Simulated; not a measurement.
**Zone-centre modes in K2ScTlBr6**

All numbers below come from an electronic-structure code, DFT PBE+D3(BJ), scalar-relativistic, plane waves, PAW. Cutoff 420 eV, Γ-centred 4×4×4 k-points, Gaussian smearing of 0.05 eV. Spin–orbit coupling is left out, which can shift energies with elements as heavy as these. No spin polarisation.

The starting cell (relaxed at this level; it needn't be the usual structure):

```xyz
10
Lattice="0.0000 5.7212 5.7212 5.7212 0.0000 5.7212 5.7212 5.7212 0.0000" Properties=species:S:1:pos:R:3 pbc="T T T"
K     8.5818    8.5818    8.5818
K     2.8606    2.8606    2.8606
Sc    0.0000    0.0000    0.0000
Tl    5.7212    5.7212    5.7212
Br    2.6315    5.7212    5.7212
Br    5.7212    5.7212    2.6315
Br    8.8109    5.7212    5.7212
Br    5.7212    2.6315    5.7212
Br    5.7212    8.8109    5.7212
Br    5.7212    5.7212    8.8109
```

Harmonic modes by finite displacements of 0.02 Å, without the LO–TO term.

**Question.** At this geometry, is the structure stable against these modes?

**Answer.** No: 9 modes are unstable, the strongest at 44i cm⁻¹.

**Question.** List the wavenumbers in cm⁻¹.

**Answer.** 44i, 44i, 44i, 40i, 40i, 40i, 31i, 31i, 31i, 0, 0, 0, 26, 26, 26, 48, 48, 48, 77, 77, 77, 118, 118, 118, 144, 144, 186, 233, 233, 233.

Cost: 1 run of about 2.6 core-minutes, on Arm Neoverse V1 (shared hosts).